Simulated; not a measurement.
Input file for the program:

Input:
```yaml
crystal:
  lattice:
    - [1.5357383043, -2.219422809, 0.0]
    - [1.5357383043, 2.219422809, 0.0]
    - [0.0, 0.0, 4.2241231849]
  atoms:
    - { symbol: V, position: [0.5, 0.5, 0.5] }
    - { symbol: Mo, position: [0.0, 0.0, 0.0] }
kpoints:
  mp_grid: { grid: [16, 16, 10] }
  band_path:
    path:
      - [[0.0, 0.0, 0.0], [-0.5, 0.5, 0.0], [-0.3697000555, 0.6302999445, 0.0]]  # Γ-Y-C_0
      - [[0.3697000555, 0.3697000555, 0.0], [0.0, 0.0, 0.0], [0.0, 0.0, 0.5], [0.3697000555, 0.3697000555, 0.5]]  # Σ_0-Γ-Z-A_0
      - [[-0.3697000555, 0.6302999445, 0.5], [-0.5, 0.5, 0.5], [-0.5, 0.5, 0.0]]  # E_0-T-Y
      - [[0.0, 0.0, 0.0], [0.0, 0.5, 0.0], [0.0, 0.5, 0.5], [0.0, 0.0, 0.5], [-0.5, 0.5, 0.5]]  # Γ-S-R-Z-T
    npoints: 10
hamiltonian:
  xc: r2scan
  pseudopotentials: { kind: paw }
scf:
  n_extra_bands: 8
  convergence: { dr2_threshold: 0.0000000001 }
  occupations: { method: gaussian, width: 0.1 }
checkpoint: { write: metal.run }
output:
  forces: true
  stress: true
  eigenvalues: true
  cutoff_correction: 700 eV
  dos:
    e_range: [-15.0, 12.0]
    de: 0.05
    nscf_kmesh: { grid: [24, 24, 15] }
    projected: { site_lists: { cell: [Mo, V] } }
```

Output (shortened):

```
Pseudopotential: V, paw, valence charge 13
Pseudopotential: Mo, paw, valence charge 14
Functional definition: r2SCAN
Crystal: 2 atoms, lattice volume = 28.795 Å³
Basis set: ecut = 500 eV, 727 PW (Γ), exchange–correlation on 80×80×128 points (64 copies of the dense FFT grid, shifted against one another)
Bands: 22, of which v1, the nominal top of the filled ones, is band 14 counted from 1 (13 counted from 0)
Symmetry: 8 space group operations
Space group: Cmmm (ITA 65), of the structure as read, at distance tolerance 3.1e-5 Å
k-points: 438 of 2560
SCF iter   1: F=—  HF=-7884.854692 eV  |F-HF|=—  |Δ(HF+E_count)|=         —  Δρ=1.53e-2  dr2=5.99e-2  dr2_τ=3.46e-2  ethr=1.77e-3  ⟨swp⟩=4.9  Hψ=40678  notcnv=0  defer=5
preconditioner: auto → none
SCF iter   2: F=—  HF=-7884.880123 eV  |F-HF|=—  |Δ(HF+E_count)|=   2.54e-2  Δρ=1.02e-2  dr2=4.94e-2  dr2_τ=3.00e-3  ethr=2.22e-4  ⟨swp⟩=2.9  Hψ=20695  notcnv=0  defer=1029
SCF iter   3: F=—  HF=-7884.882322 eV  |F-HF|=—  |Δ(HF+E_count)|=   2.20e-3  Δρ=1.07e-2  dr2=6.92e-2  dr2_τ=3.27e-3  ethr=1.83e-4  ⟨swp⟩=2.3  Hψ=13201  notcnv=0  defer=1029
SCF iter   4: F=—  HF=-7884.876840 eV  |F-HF|=—  |Δ(HF+E_count)|=   5.48e-3  Δρ=2.09e-3  dr2=1.23e-3  dr2_τ=9.38e-5  ethr=1.83e-4  ⟨swp⟩=1.0  Hψ=8645  notcnv=0  defer=1029
SCF iter   5: F=—  HF=-7884.877177 eV  |F-HF|=—  |Δ(HF+E_count)|=   3.37e-4  Δρ=6.35e-4  dr2=6.13e-5  dr2_τ=7.35e-6  ethr=4.56e-6  ⟨swp⟩=1.4  Hψ=9509  notcnv=0  defer=1029
SCF iter   6: F=—  HF=-7884.877229 eV  |F-HF|=—  |Δ(HF+E_count)|=   5.25e-5  Δρ=1.03e-4  dr2=8.71e-7  dr2_τ=2.78e-7  ethr=2.27e-7  ⟨swp⟩=2.2  Hψ=11905  notcnv=0  defer=1029
SCF iter   7: F=—  HF=-7884.877230 eV  |F-HF|=—  |Δ(HF+E_count)|=   5.22e-7  Δρ=2.96e-5  dr2=2.42e-7  dr2_τ=9.77e-9  ethr=3.23e-9  ⟨swp⟩=2.1  Hψ=14175  notcnv=0  defer=1031
SCF iter   8: F=—  HF=-7884.877230 eV  |F-HF|=—  |Δ(HF+E_count)|=   1.13e-9  Δρ=6.31e-6  dr2=1.20e-8  dr2_τ=3.96e-10  ethr=8.97e-10  ⟨swp⟩=2.3  Hψ=11234  notcnv=0  defer=1031
SCF iter  10: F=-7884.877230 eV  HF=-7884.877230 eV  |F-HF|=1.82e-12  |Δ(HF+E_count)|=  5.46e-11  Δρ=1.29e-7  dr2=1.87e-12  dr2_τ=2.91e-13  ethr=1.00e-12  ⟨swp⟩=8.1  Hψ=35377  notcnv=0
SCF 1 converged in 10 iterations: F = -7884.877230 eV  dr2 = 1.87e-12
NSCF: frozen V_eff on 114 k-points
NSCF: frozen V_eff on 1256 k-points
SCF converged after 10 iterations
Free energy (F): -7884.877230 eV
Harris-Foulkes:  -7884.877230 eV  (|F-HF|=1.82e-12)
Internal energy: -7884.870063 eV  (E = F + TS)
E sigma→0 (E₀):  -7884.873646 eV
Entropy (-TS):   -0.007166 eV (-3.583 meV/atom)
Estimated correction to a cutoff of 700 eV: -0.004379 eV
Fermi energy:    18.923020 eV
--- Per-component energies (eV) ---
  E_band       = -219.530259
  E_kinetic    = 777.543944
  E_local      = -1662.353018  (includes V_loc(G=0)·N_el)
  E_nonlocal   = 96.667475
  E_hartree    = 664.821365
  E_xc         = -305.674803
  E_vxc        = -441.547448  (∫ρ·V_xc dr)
  E_paw        = -4338.381727  (= ΣΔE_a)
  E_vpaw       = -348.938228  (= ΣTr[D̂ρ^β])
  E_aug_tail   = 0.000186  (compensation charges beyond the density's cutoff)
  E_vtau       = 29.454112  (kinetic-family band-sum trace: ∫τ·v_τ [+ j·A + Jᵃ·Aᵃ] dr)
  E_ewald      = -3117.006501
  E_core_change = -0.486985  (= ΣΔE_core)
  E_smearing   = -0.007166  (= −TS)
  E_closure    =  0.000000  (closes the sum)
  Σ components = -7884.877230   (vs F -7884.877230, Δ=0.00e0)
  [band-id]    e_kinetic+e_local+e_nonlocal+2·e_hartree+e_vxc+e_vpaw+e_augmentation_tail+e_vtau = -219.530247   (vs E_band -219.530259, Δ=1.28e-5)
--- Forces (eV/Å), atoms counted from 1 ---
  atom   1  V      0.00000000     0.00000000     0.00000000
  atom   2  Mo     0.00000000     0.00000000     0.00000000
  max |Σ_I F_I| component: 0.0 eV/Å
--- Stress (GPa, compression-positive) ---
        0.003741       0.000000       0.000000
        0.000000      -0.006226       0.000000
        0.000000       0.000000      -0.014270
  P = ⅓ Tr σ = -0.0056 GPa (-0.056 kbar)
--- Band table (eV; the first three rows and the last of 438) ---
  k-point 0: bands = ["-47.4969", "-43.4909", "-20.3283", "-19.9955", "-19.8377", "-16.7172", "-16.2829", "-16.0712", "11.7747", "14.4436", "16.5387", "18.3488", "18.6977", "19.2176", "21.1936", "21.2403", "21.2991", "21.6049", "21.9974", "23.9271", "31.3036", "32.6708"]
  k-point 1: bands = ["-47.4965", "-43.4916", "-20.3181", "-19.9944", "-19.8377", "-16.7317", "-16.2848", "-16.0711", "11.8932", "14.4794", "16.5725", "18.4494", "18.7123", "19.1628", "20.7954", "21.2891", "21.2899", "21.5140", "21.9768", "23.7221", "31.6210", "32.8015"]
  k-point 2: bands = ["-47.4955", "-43.4935", "-20.2908", "-19.9917", "-19.8376", "-16.7700", "-16.2896", "-16.0710", "12.2357", "14.5661", "16.6675", "18.7343", "18.7470", "19.0134", "20.0684", "21.1067", "21.2633", "21.3156", "21.9237", "23.1655", "32.4290", "33.1684"]
  k-point 437: bands = ["-47.3817", "-43.2162", "-20.4042", "-20.2029", "-20.1151", "-17.4859", "-16.8472", "-16.5997", "14.6927", "15.5587", "16.8192", "17.4291", "18.7891", "19.4587", "20.1402", "20.2634", "22.3804", "24.2559", "26.7911", "26.9160", "28.3307", "31.4499"]
```

Cost: very roughly 80 core-seconds on shared cores.

The first step of the workflow began from a Materials Project structure, measured or hypothetical; the Crystallography Open Database copy checked does not list it. With V and Mo taken as one species the cell is a slightly distorted form of body-centred cubic (Im-3m), so it may be an ordered model of a mixed-site phase. Its standing as an ambient phase is unchecked. The cell was relaxed with r²SCAN under the symmetry of its start; whether a distortion lowers the energy is not shown. The run is not spin-polarised. Scalar-relativistic: spin–orbit coupling is off unless named, which matters more the heavier the elements.

Potentials: the later of the program's two PAW sets.

The program is a plane-wave DFT code.
